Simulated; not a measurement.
Values for one crystal, relaxed and computed with PBEsol in a plane-wave PAW code; other levels are named.

- Volume per atom: 17.26 Å³
- Electronic character: metallic (no gap)
- Formation energy from the elements (no fitted shifts): -82 kJ/mol of atoms
- Bulk modulus (Birch–Murnaghan fit): 48.1 GPa
- Pressure derivative B′: 9.4
- Density of states at the Fermi level: 0.45 states/eV per atom (mean over ±0.08 eV)
- Highest zone-centre frequency: 687 cm⁻¹

Problem. Which compound is it?
(A) Hf2C, P4/nmm (Hf on 2a, Hf on 2c, C on 2c)
(B) Ti3AlC2, P6_3/mmc (Ti on 4f, Ti on 2a, Al on 2b, C on 4f)
(C) TiSnO, P4/nmm (Ti on 2c, Sn on 2a, O on 2c)
(D) SnGe, Pmma (Ge on 2e, Sn on 2f)

Solution. C, TiSnO, P4/nmm (Ti on 2c, Sn on 2a, O on 2c)

The start of the workflow was typed in or built on a structure type; neither database checked (COD, Materials Project) lists it. Whether it is the stable phase at ambient conditions was not checked. The PBEsol relaxation kept the symmetry of its start. At this level the phase is dynamically unstable (imaginary phonons). The workflow began spin-polarised and lost its moments. The compound may be a true metal, but semilocal functionals without U, or a wrong spin order, can also close a gap. As this level gives no gap, phonon frequencies hold no LO–TO term and depend on the k-mesh and smearing (Fermi–Dirac, 0.1 eV here). The references are the lowest solids computed at this level, not always the standard phases (solids in place of the gases). Spin–orbit coupling is left out wherever it is not named.

Potentials: the earlier of the program's two PAW sets. The files were generated under PBE; for other functionals the program regenerates the frozen cores, and for LDA and PBEsol the local potential too.
